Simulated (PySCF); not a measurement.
A molecule has these computed properties:

| Quantity | Value |
|---|---|
| orbital gap (PBE0/def2-TZVPD, PySCF; gas phase, geometry PBE0-D3(BJ)/def2-TZVP) | 5.76 eV |
| highest occupied level (r2SCAN/def2-TZVPD, PySCF; gas phase, geometry PBE0-D3(BJ)/def2-TZVP) | -6.89 eV |
| orbital gap (B3LYP/def2-TZVPD, PySCF; gas phase, geometry B3LYP-D3(BJ)/def2-TZVP) | 5.14 eV |
| dipole moment (B3LYP/def2-TZVPD, PySCF; gas phase, geometry B3LYP-D3(BJ)/def2-TZVP) | 5.06 D |
| orbital gap (PBE/def2-TZVPD, PySCF; gas phase, geometry B3LYP-D3(BJ)/def2-TZVP) | 3.77 eV |
| mean static polarisability (r2SCAN/def2-TZVPD, PySCF; gas phase, geometry PBE0-D3(BJ)/def2-TZVP) | 62.2 bohr³ |
| dipole moment (PBE0/def2-TZVPD, PySCF; gas phase, geometry PBE0-D3(BJ)/def2-TZVP) | 5.02 D |
| highest occupied level (PBE0/def2-TZVPD, PySCF; gas phase, geometry PBE0-D3(BJ)/def2-TZVP) | -7.92 eV |
| highest occupied level (B3LYP/def2-TZVPD, PySCF; gas phase, geometry B3LYP-D3(BJ)/def2-TZVP) | -7.65 eV |

Task: Identify it.
A) Cl2Sr (SMILES [Cl][Sr][Cl])
B) H3ClSi (SMILES [SiH3]Cl)
C) FSr+ (SMILES [F][Sr+])
D) OSr (SMILES [O]=[Sr])

Result: A, Cl2Sr (SMILES [Cl][Sr][Cl]). The others differ: OSr (SMILES [O]=[Sr]) has orbital gap 1.32 eV (PBE/def2-TZVPD, PySCF; gas phase, geometry B3LYP-D3(BJ)/def2-TZVPD) and orbital gap 2.41 eV (B3LYP/def2-TZVPD, PySCF; gas phase, geometry B3LYP-D3(BJ)/def2-TZVPD); H3ClSi (SMILES [SiH3]Cl) has dipole moment 1.35 D (PBE0/def2-TZVPD, PySCF; gas phase, geometry B3LYP-D3(BJ)/def2-TZVP) and orbital gap 6.49 eV (PBE/def2-TZVPD, PySCF); FSr+ (SMILES [F][Sr+]) has highest occupied level -14.38 eV (PBE0/def2-TZVPD, PySCF; gas phase, geometry B3LYP-D3(BJ)/def2-TZVPD) and orbital gap 5.17 eV (PBE/def2-TZVPD, PySCF; gas phase, geometry B3LYP-D3(BJ)/def2-TZVPD).
